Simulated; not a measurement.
Task: Monolayer SnH (capped honeycomb (chair)-type, P-3m1 in the vacuum cell, 4 atoms) is relaxed with PBE in a plane-wave PAW code. What in-plane lattice and thickness result?

Result: a = 4.717 Å; 4.30 Å between the outermost nuclei.

Band gap: 0.43 eV (direct). Valence-band maximum: at Γ. Conduction-band minimum: at Γ. Electron affinity (Kohn–Sham): 4.58 eV. Electron effective mass, in the valley at Γ: 0.027 mₑ. Hole effective mass, in the valley at Γ: band 1: 0.49 mₑ; band 2: 0.027 mₑ. Electron effective mass with spin–orbit coupling, in the valley at Γ: 0.020 mₑ. Hole effective mass with spin–orbit coupling, in the valley at Γ: 0.026 mₑ. Gap with spin–orbit coupling: 0.22 eV.

The layer was typed in or built on a layer type; whether it exists free-standing was not checked. The cell was relaxed with PBE under the symmetry of its start; whether a distortion lowers the energy is not shown. Scalar-relativistic: spin–orbit coupling is off unless named, which matters more the heavier the elements.

Potentials: the later of the program's two PAW sets.
